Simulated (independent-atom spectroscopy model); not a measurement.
# CdIn₃Te₄As: electron backscattering and penetration

Material: CdIn₃Te₄As, density 5.338 g/cm³ (from a DFT-relaxed cell). Monte Carlo simulation with 6000 electron tracks, free-atom Dirac elastic cross sections and the Joy-Luo stopping power; no straggling, secondaries or channelling.

Beam tilt 45° from the normal.

```
beam (keV)  backscatter coefficient  mean exit energy / beam energy  depth holding 99 % of tracks (nm)  median deposition depth (nm)  radius holding 90 % of exits (nm)
        10                     0.51                            0.76                                570                           150                                320
        20                     0.50                            0.78                               1700                           470                                950
        30                     0.49                            0.78                               3300                           900                               1900
```

Run: 1.9 s of CPU time on 1 thread of Intel(R) Xeon(R) Processor @ 2.60GHz (shared host), peak memory 0.87 GiB.
